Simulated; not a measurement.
W2H2NO2:
```
CELL_PARAMETERS angstrom
      3.01089     0.00000     0.00000
     -1.50545     2.60751     0.00000
      0.00000     0.00000    41.00000
ATOMIC_POSITIONS crystal
  H  0.00000 0.00000 0.41078
  O  0.00000 0.00000 0.43481
  W  0.66667 0.33333 0.47083
  N  0.00000 0.00000 0.50000
  W  0.33333 0.66667 0.52917
  O  0.00000 0.00000 0.56519
  H  0.00000 0.00000 0.58922
```
The layer is periodic in x and y and isolated along z.

Relaxed with PBE. Special points in fractions of this cell's reciprocal vectors: Γ (0.000, 0.000, 0.000); M (0.500, 0.000, 0.000); K (0.333, 0.333, 0.000).

### Question
List the band energies nearest the Fermi level at these points for DFT-PBE with spin–orbit coupling with PAW potentials.

### Answer
In eV from the Fermi level; about four levels below and three above (degenerate sets whole), none deeper than 8.9 eV; points with the same levels are listed once.

```tsv
k	below	above
Γ	-0.33 -0.33 -0.14 -0.14	0.67 0.67 0.88 0.88
M	-5.02 -5.02 -0.92 -0.92	0.55 0.55 0.96 0.96
K	-2.40 -2.40 -0.28 -0.28	0.36 0.36 0.43 0.43
```

Space group P-3m1 (M2XT2 MXene (hcp sites)-type). The layer was typed in or built on a layer type; whether it exists free-standing was not checked. The cell was relaxed with PBE under the symmetry of its start; phonons show weakly imaginary modes. The workflow began spin-polarised and lost its moments. No Hubbard U is applied.

Potentials: the later of the program's two PAW sets.
